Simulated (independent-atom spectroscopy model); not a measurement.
Simulated microprobe data: single-scattering Monte Carlo (8000 tracks, Dirac elastic cross sections, Joy-Luo stopping), k-ratios against notional pure-element standards, absorption on the way out, no fluorescence or Coster-Kronig feeding. H to Be give no line.

Problem. At 15 keV and take-off angle 52.5° a compound of density 4.186 g/cm³ gives the k-ratios Rb Lα 0.144, V Kα 0.138, Br Lα 0.602. It holds only these elements. What is its simplest formula?

Solution. The composition follows by iterating the matrix correction: RbVBr₃, with mass fractions Rb 22.7 %, V 13.5 %, Br 63.7 %. The matrix corrections, mass fraction over k-ratio, are Rb 1.58, V 0.98, Br 1.06; the escaping fractions of the generated X-rays are Rb 0.53, V 0.95, Br 0.76.

Run: 0.60 s of CPU time on 1 thread of Intel(R) Xeon(R) Processor @ 2.60GHz (shared host), peak memory 0.87 GiB. The time includes the standards where they had not yet been cached.
